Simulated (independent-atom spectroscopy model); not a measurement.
Simulated ion backscattering from a thin film (Rutherford cross sections with L'Ecuyer screening, mean atomic weights, no energy loss or resonances); ideal resolution, and atoms about as light as the ion give no peak. Conditions: 0.1 MeV ¹H ions, scattering angle 170°.

**Question.** Which composition gives this spectrum?

```
energy (keV)  relative intensity
        93.0                28.6
        94.6                46.2
        97.7               100.0
```

In this model the signal per atom, relative to the largest, is 0.143 for the peak at 93.0, 0.231 for the peak at 94.6, 1.00 for the peak at 97.7.

A. YbMn₆Ge₆
B. Yb₂Mn₃Ge
C. YbMn₂Ge₂
D. YbMnGe

**Answer.** C. Assignments: 93.0 Mn, 94.6 Ge, 97.7 Yb. Intensity over signal per atom gives Mn 28.6/0.143 ≈ 200, Ge 46.2/0.231 ≈ 200, Yb 100.0/1.00 ≈ 100, in the ratio 2 : 2 : 1.
